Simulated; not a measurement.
Consider the following.

Relaxed hypothetical SnSe (zinc blende):

```
SnSe
1.0
    0.00000     3.38930     3.38930
    3.38930     0.00000     3.38930
    3.38930     3.38930     0.00000
Se Sn
1 1
Direct
  0.75000   0.75000   0.75000
  0.00000   0.00000   0.00000
```

A phonon eigenvector at Γ is frozen into this cell: atom i moves by Q times the vector below, so Q is the largest atomic displacement, in Å. The cell is held. It is one choice among 3 degenerate patterns.

| atom | x | y | z |
|---|---|---|---|
| Se1 | 0.000 | 0.000 | 1.000 |
| Sn2 | 0.000 | 0.000 | -0.665 |

Computed with PBE (plane waves to 420 eV, PAW, scalar-relativistic). k mesh 12×12×12 (Γ-centred), Fermi-Dirac smearing 0.05 eV. Energies are smeared free energies. As the smearing reaches across the gap at some points, energies and forces of such displacements shift with the k mesh and the smearing. SnSe was placed on the zincblende prototype; in this space group it isn't among the measured cells at hand, so it is a hypothetical phase, unless it forms under other conditions; the measured ambient cells at hand have space group No. 62. SnSe was relaxed with its symmetry unable to fall. ΔE is measured from the undisplaced structure.

The scan covers Q from -0.280 to 0.280 Å in 13 points.

Q: Is the energy the same for equal positive and negative displacements?

A: Even: the same for both signs.

Q: Which space group does the distorted structure have?

A: Imm2 (No. 44), lowered from F-43m.

Q: Is this a single well or a double well?

A: A single well with its minimum at or next to zero displacement.

Q: What is the energy change at Q = 0.280 Å?

A: 249 meV/cell.

Q: What harmonic wavenumber does the curvature at Q = 0 give?

A: 112 cm⁻¹.

(For displaced atoms, the force is minus the slope of the energy, and its curvature is a force constant, which sets phonon frequencies.)
